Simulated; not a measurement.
Free-standing sheets of Ge3H2, H-ended (110) sheet of 3 planes layer and VAs4Si2, MA2Z4 (prismatic core, outer Z over the empty site)-type layer are relaxed with DFT-PBE with PAW potentials. Aligned at the vacuum level, what band offsets and what type of junction result?

Ge3H2: VBM -4.60, CBM -3.52 eV; VAs4Si2: VBM -4.98, CBM -4.78 eV. Valence offset 0.39 eV (Ge3H2 higher), conduction offset 1.26 eV (VAs4Si2 lower): type III (broken gap).

Natural alignment of Kohn–Sham levels: no interface dipole, strain or quasiparticle shift.

Spin orders computed, not proven ground states: VAs4Si2, MA2Z4 (prismatic core, outer Z over the empty site)-type layer ferromagnetic. All cells were relaxed under the symmetry of their starts (and spin orders); stability against distortions was not tested throughout. Scalar-relativistic: spin–orbit coupling is off unless named, which matters more the heavier the elements. Constructed layers (a layer type filled with these elements): Ge3H2, H-ended (110) sheet of 3 planes layer; VAs4Si2, MA2Z4 (prismatic core, outer Z over the empty site)-type layer.

Potentials: the later of the program's two PAW sets.
